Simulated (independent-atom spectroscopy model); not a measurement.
Model calculation of the refractive index n = 1 − δ + i β from Henke atomic scattering factors, independent atoms; the tables cover 30 eV to 30 keV.

The intended calculation: Na₄Ti₇O₁₆, density 3.352 g/cm³, photon energy 676.8 eV.

Q: This was typed. What does the program do?

```yaml
formula: Na4Ti7O16
density: 3352   # g/cm3
photon_energy: 676.8   # eV
```

A: It runs and returns δ = 1.230e+00, β = 5.881e-01. The density was typed in kg/m³, 1000 times too large, and δ and β scale with it. The sound input gives δ = 1.230e-03 and β = 5.881e-04.
